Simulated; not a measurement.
# Ru, first-principles data

Ru:
```
CELL_PARAMETERS angstrom
     -1.61911     1.61911     1.36746
      1.61911    -1.61911     1.36746
      1.61911     1.61911    -1.36746
ATOMIC_POSITIONS crystal
  Ru 0.00000 0.00000 0.00000
```
Starting moments (μB, in the order of the atoms Ru): 0.6.

Space group I4/mmm (No. 139), body-centred tetragonal; conventional cell a = b = 3.2382 Å, c = 2.7349 Å, α = β = γ = 90.00°.

Method: the unnamed program at the PBE level (PAW). The cell and atoms are relaxed at this level. Other levels are named where they apply.

### Cell and energy

- Volume per atom: 14.34 Å³
- Density: 11.70 g/cm³

### Electronic structure

* **Electronic character**: metallic (no gap)
* **Density of states at the Fermi level**: 1.4 states/eV per atom (mean over ±0.08 eV)

### Magnetism

- Magnetic order = ferromagnetic
- Net moment = 0.60 μB per atom

### Mechanics

* **Bulk modulus (Birch–Murnaghan fit)**: 265 GPa
* **Pressure derivative B′**: 5.0

The start of the workflow was typed in or built on a structure type; neither database checked (COD, Materials Project) lists it. It is not the phase usual at ambient conditions (space group No. 194). The PBE relaxation kept the symmetry of its start; whether a distortion lowers the energy is not shown. Spin order of the final state: ferromagnetic, chosen from 2 collinear starts compared on coarse meshes (ties went to the first, and starts can fall back to one state), not a proven ground state. Axis ratios of metals converge slowly with the k-mesh, so a and c are less sure than the volume. Spin–orbit coupling is left out wherever it is not named.

Potentials: the earlier of the program's two PAW sets.
